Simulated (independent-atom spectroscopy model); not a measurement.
X-ray reflectivity of WSe₂ / SiO₂

Simulated: specular X-ray reflectivity by Parratt recursion with Névot-Croce roughness and Henke factors; no beam divergence or background; θ is the grazing angle of incidence, not 2θ. Photon energy 8047.8 eV; layers from the top.

```tsv
layer	density (g/cm³)	thickness (nm)	roughness of its top (nm)
WSe₂	8.93	1.9	0.29
SiO₂	2.2	substrate	0.63
```

(θ (°), log₁₀ R): (0.100, -0.02), (0.150, -0.03), (0.200, -0.05), (0.250, -0.62), (0.300, -0.92), (0.350, -1.12), (0.400, -1.29), (0.450, -1.43), (0.500, -1.55), (0.550, -1.67), (0.600, -1.78), (0.650, -1.88), (0.700, -1.98), (0.750, -2.07), (0.800, -2.17), (0.850, -2.26), (0.900, -2.35), (0.950, -2.44), (1.000, -2.54), (1.050, -2.63), (1.100, -2.72), (1.150, -2.81), (1.200, -2.90), (1.250, -3.00), (1.300, -3.09), (1.350, -3.19), (1.400, -3.29), (1.450, -3.38), (1.500, -3.48), (1.550, -3.58), (1.600, -3.68), (1.650, -3.78), (1.700, -3.88), (1.750, -3.97), (1.800, -4.07), (1.850, -4.16), (1.900, -4.25), (1.950, -4.34), (2.000, -4.42), (2.050, -4.50), (2.100, -4.57), (2.150, -4.63), (2.200, -4.69), (2.250, -4.75), (2.300, -4.80), (2.350, -4.85), (2.400, -4.89), (2.450, -4.93), (2.500, -4.98), (2.550, -5.02)

The reflectivity stays below one half from 0.25° on. Away from its ends the grid shows no minima deeper than 0.02 in log₁₀ R, and log₁₀ R is -5.0 at 2.55°.
